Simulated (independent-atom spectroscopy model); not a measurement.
Calculated thin-foil intensities (RBEB ionisation, xraylib yields and rates) for an ideal detector. Only a fixed set of main lines is modelled (Kα, Kβ; from Sc Lℓ, Lη, Lα, Lβ1-4,6,15, Lγ1-3; from Gd Mα and Mβ, which are rough), and Siegbahn partners within 80 eV are merged at their weighted mean. Lines under 0.5 % are left out. Conditions: 60 keV beam, spectrum up to 10 keV.

Question: Every element of the compound shows at least one peak. Which elements are present, and in what ratio?

```tsv
energy (keV)	relative intensity
2.016	2.2
2.120	0.66
2.293	58.0
2.307	100.0
2.395	20.8
2.464	6.2
2.467	4.6
2.518	2.0
2.623	0.72
2.831	0.72
```

In this model the signal per atom, relative to the largest, is 1.00 for the peak at 2.293, 0.862 for the peak at 2.307.

Answer: MoS₂. Assignments: 2.016 Mo Lℓ, 2.120 Mo Lη, 2.293 Mo Lα1,2, 2.307 S Kα1,2, 2.395 Mo Lβ1, 2.464 S Kβ1,3, 2.467 Mo Lβ3,4, 2.518 Mo Lβ2,15, 2.623 Mo Lγ1, 2.831 Mo Lγ2,3. Intensity over signal per atom gives Mo 58.0/1.00 ≈ 58, S 100.0/0.862 ≈ 120, in the ratio 1 : 2.
